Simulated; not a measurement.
The relaxed structure here is a generated cell of AlCu: the first start was made by placing the elements on the sites of a structure type, and the end was not matched to a known phase here, so it may be hypothetical.

One starting cell of AlCu (a generated cell, AlCu placed in the AFLOW prototype AB_hR2_166_a_b (L1_1, as in CuPt)) was relaxed twice with the program (plane waves, PAW, scalar-relativistic): with PBEsol at 420 eV and with PBE at 420 eV. The PBEsol result:

```yaml
crystal:
  lattice:
    - [1.37397, 0.79326, 4.06507]
    - [-1.37397, 0.79326, 4.06507]
    - [0.00000, -1.58652, 4.06507]
  atoms:
    - { symbol: Al, position: [0.00000, 0.00000, 0.00000] }
    - { symbol: Cu, position: [0.50000, 0.50000, 0.50000] }
```

```tsv
quantity	PBEsol	PBE
space group	R-3m	R-3m
volume (Å³/atom)	13.29	?
a (Å)	2.748	?
c (Å)	12.195	?
gap (eV, no spin-orbit coupling)	0.00	?
highest phonon at the sampled q (cm⁻¹)	370	?
softest mode (cm⁻¹)	no imaginary mode	?
```

Problem. Fill in the PBE column.

Solution. 
- volume (Å³/atom), PBE: 13.79
- a (Å), PBE: 2.781
- c (Å), PBE: 12.352
- gap (eV, no spin-orbit coupling), PBE: 0.00
- highest phonon at the sampled q (cm⁻¹), PBE: 350
- softest mode (cm⁻¹), PBE: no imaginary mode

Both levels end in the same structure; PBE's volume is 3.8 % larger. Neither column is exact.

No spin polarisation in the result.

The run could not lose the symmetry of its start; a randomly shaken copy of 4 atoms returns to this structure.

All atoms sit on sites fixed by symmetry, so only the cell could relax.

The program is a code for electronic structure.
